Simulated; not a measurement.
Mg2Cd3Se5 and its competing phases

Level of theory: DFT PBE, scalar-relativistic, plane waves, PAW. All cells share a 420 eV cutoff and Γ-centred k meshes spaced at most about 0.3 Å⁻¹ (2π included). No spin polarisation.

The zero of energy is the elements' standard structures at the same level; no fitted shifts are applied.

These are static total energies at zero pressure. The reference form of Se is held partly by dispersion forces, which this level lacks.

The competitors are the elements and 15 reference phases of this chemical system (from databases or known types, among them CdSe, CdSe2, Mg15Cd, Mg2Cd, Mg3Cd, Mg5Cd, Mg5Se, Mg7Cd), relaxed at the same level; other known phases may be missing.

The candidate was reached from: Mg and Cd ordered on rock salt sites.

```cif
data_structure
_symmetry_space_group_name_H-M 'R-3m:H'
_symmetry_Int_Tables_number 166
_cell_length_a 3.9970
_cell_length_b 3.9970
_cell_length_c 48.9405
_cell_angle_alpha 90.000
_cell_angle_beta 90.000
_cell_angle_gamma 120.000
_cell_volume 677.12
loop_
_atom_site_label
_atom_site_type_symbol
_atom_site_symmetry_multiplicity
_atom_site_Wyckoff_symbol
_atom_site_fract_x
_atom_site_fract_y
_atom_site_fract_z
_atom_site_occupancy
Mg1 Mg 6 c 0.33333 0.66667 0.26712 1
Cd1 Cd 3 a 0.00000 0.00000 0.00000 1
Cd2 Cd 6 c 0.00000 0.00000 0.20091 1
Se1 Se 6 c 0.00000 0.00000 0.29884 1
Se2 Se 6 c 0.66667 0.33333 0.23546 1
Se3 Se 3 b 0.33333 0.66667 0.16667 1
```

The lowest competing mixture at this composition:

```csv
phase,space group,source,share of atoms,ΔE_f (eV/atom)
CdSe,F-43m (No. 216),Materials Project,0.6000,-0.633
MgSe,P6_3mc (No. 186),Materials Project,0.4000,-1.261
```

Task: What are the hull's energy here, the candidate's formation energy and its margin?

Result: The hull lies at -0.884 eV/atom, the weighted sum of the last column. The candidate has -0.773 eV/atom, which is 111 meV/atom above it. The candidate matches no cell in the subsets of the Crystallography Open Database and the Materials Project at hand. It is metastable at best. Whether it is a true minimum wasn't tested by phonons.
